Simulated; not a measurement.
## ScIr: stiffness from a series of strains

```
CELL_PARAMETERS angstrom
3.20600 0.00000 0.00000
0.00000 3.20600 0.00000
0.00000 0.00000 3.20600
ATOMIC_POSITIONS crystal
Sc 0.50000 0.50000 0.50000
Ir 0.00000 0.00000 0.00000
```

Atoms are numbered in the order listed.

Conventional cell: a = 3.206 Å, b = 3.206 Å, c = 3.206 Å, α = 90.00°, β = 90.00°, γ = 90.00°. Around Sc (atom 1) lie 8 Ir at 2.78 Å. Ir (atom 2) has 8 Sc at 2.78 Å as nearest neighbours.

The cell comes from COD entry 1537629, which wasn't checked; take it as a given geometry.

Spin–orbit coupling is left out, though it moves levels of the heavy atoms by tenths of an eV or more.

The calculation used an electronic-structure code, DFT, PBEsol, all-electron LAPW, scalar-relativistic.

Settings: a Γ-centred 11×11×11 k mesh, Fermi–Dirac smearing of 0.05 eV, basis error target 0.25 meV/atom, no spin polarisation.

The strain is applied along the Cartesian axes of the cell as listed (the other components stay zero). Fractional coordinates are held (clamped ions).

σ is the change of stress from the unstrained cell, whose pressure is -2.77 GPa (positive in compression); in σ tension is positive, so slopes are stress–strain coefficients at that pressure. In a metal the k mesh adds noise.

Only quantities that a quadratic follows smoothly over the whole series are listed; rougher ones are left out.

| εxx = εyy | σzz (GPa) | σxx (GPa) |
| --- | --- | --- |
| -0.0200 | -5.39 | -8.63 |
| 0.0000 | 0.00 | 0.00 |
| 0.0100 | 2.16 | 3.79 |
| 0.0200 | 4.08 | 7.22 |

**Question.** Fit the series and read off the stiffness at zero strain.

**Answer.** Least-squares fits y = p0 + p1 x + p2 x² to the rows give σzz (GPa): p1 = 236, p2 = -1600; σxx (GPa): p1 = 396, p2 = -1800. So 2 C12 = 236 GPa and C11 + C12 = 396 GPa.

**Question.** One run, at εxx = εyy = -0.0100, is withheld. Predict its row.

**Answer.** The fits give -2.54, -4.14; the run gave -2.49, -4.15.

Timing: 5 timed runs behind this (inputs of 2 atoms) needed 36 to 54 s of wall time each (median 48 s), on one thread of Arm Neoverse V2. Launch command: `dft run input.yaml --threads 1 --pin off --max-ram 3072MiB --backend cpu --events-out ev --progress --plain --runs-dir out`. The hosts were shared with other jobs. The program was a development build.
